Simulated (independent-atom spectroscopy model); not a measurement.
Cs₃ClO: photoelectron survey

Material: Cs₃ClO, density 4.289 g/cm³ (from a DFT-relaxed cell). Peak areas are calculated for a homogeneous solid (computed cross sections, dipole angular factors, TPP-2M paths, tabulated binding energies of the elements, no chemical shifts). The TPP-2M gap parameter is set to 0, which shortens the paths if the solid is an insulator. At this photon energy non-dipole terms are ignored and TPP-2M is extrapolated. Listed are full shells bound by more than 14 eV, with kinetic energy above 150 eV and area above 1 % of the strongest (a doublet is listed only if both partners pass the cuts on binding and kinetic energy, and then whole if its stronger partner passes 1 %); Auger lines and the 2s levels of N, O and F are left out, and shallow levels are bands in real solids.

Conditions: photon energy 2984.3 eV, 45° between source and analyser.

```
binding energy (eV)  assignment  relative intensity
               22.7       Cs 5s                 1.9
               77.5    Cs 4d5/2                18.7
               79.8    Cs 4d3/2                13.2
              161.3    Cs 4p3/2                23.8
              172.4    Cs 4p1/2                12.6
              200.0    Cl 2p3/2                 2.2
              202.0    Cl 2p1/2                 1.1
              232.3       Cs 4s                10.8
              270.0       Cl 2s                 4.0
              532.0        O 1s                 4.2
              726.6    Cs 3d5/2               100.0
              740.5    Cs 3d3/2                69.9
             1003.0    Cs 3p3/2                90.2
             1071.0    Cs 3p1/2                45.9
             1211.0       Cs 3s                31.2
             2822.0       Cl 1s                 8.7
```

Problem. How do the shares of the listed intensity compare with the atomic fractions?

Solution. Cs: 95.4 % of the intensity, 60.0 % of the atoms; Cl: 3.6 % of the intensity, 20.0 % of the atoms; O: 1.0 % of the intensity, 20.0 % of the atoms. Subshell cross sections and mean free paths differ from peak to peak.
